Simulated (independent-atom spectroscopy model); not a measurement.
# X-ray reflectivity of Nb / MgF₂ / CdTe / Al₂O₃

Simulated: specular X-ray reflectivity by Parratt recursion with Névot-Croce roughness and Henke factors; no beam divergence or background; θ is the grazing angle of incidence, not 2θ. Photon energy 10000 eV; layers from the top.

```
layer  density (g/cm³)  thickness (nm)  roughness of its top (nm)
   Nb             7.41            25.6                       0.64
 MgF₂             2.96            28.2                       0.14
 CdTe             5.41            2.94                       0.27
Al₂O₃             3.95       substrate                       0.57
```

| θ (°) | log₁₀ R |
| --- | --- |
| 0.06 | -0.01 |
| 0.07 | -0.01 |
| 0.08 | -0.01 |
| 0.09 | -0.01 |
| 0.1 | -0.01 |
| 0.11 | -0.01 |
| 0.12 | -0.02 |
| 0.13 | -0.02 |
| 0.14 | -0.02 |
| 0.15 | -0.02 |
| 0.16 | -0.02 |
| 0.17 | -0.03 |
| 0.18 | -0.03 |
| 0.19 | -0.03 |
| 0.2 | -0.03 |
| 0.21 | -0.04 |
| 0.22 | -0.04 |
| 0.23 | -0.05 |
| 0.24 | -0.05 |
| 0.25 | -0.06 |
| 0.26 | -0.07 |
| 0.27 | -0.08 |
| 0.28 | -0.10 |
| 0.29 | -0.14 |
| 0.3 | -0.23 |
| 0.31 | -0.45 |
| 0.32 | -0.87 |
| 0.33 | -1.13 |
| 0.34 | -1.07 |
| 0.35 | -0.92 |
| 0.36 | -0.82 |
| 0.37 | -0.86 |
| 0.38 | -1.06 |
| 0.39 | -1.52 |
| 0.4 | -2.25 |
| 0.41 | -1.92 |
| 0.42 | -1.63 |
| 0.43 | -1.58 |
| 0.44 | -1.61 |
| 0.45 | -1.55 |
| 0.46 | -1.47 |
| 0.47 | -1.46 |
| 0.48 | -1.59 |
| 0.49 | -1.92 |
| 0.5 | -2.66 |
| 0.51 | -3.08 |
| 0.52 | -2.32 |
| 0.53 | -2.10 |
| 0.54 | -2.09 |
| 0.55 | -2.16 |

The reflectivity stays below one half from 0.31° on. Away from its ends the grid shows 4 minima deeper than 0.02 in log₁₀ R, and log₁₀ R is -2.2 at 0.55°.
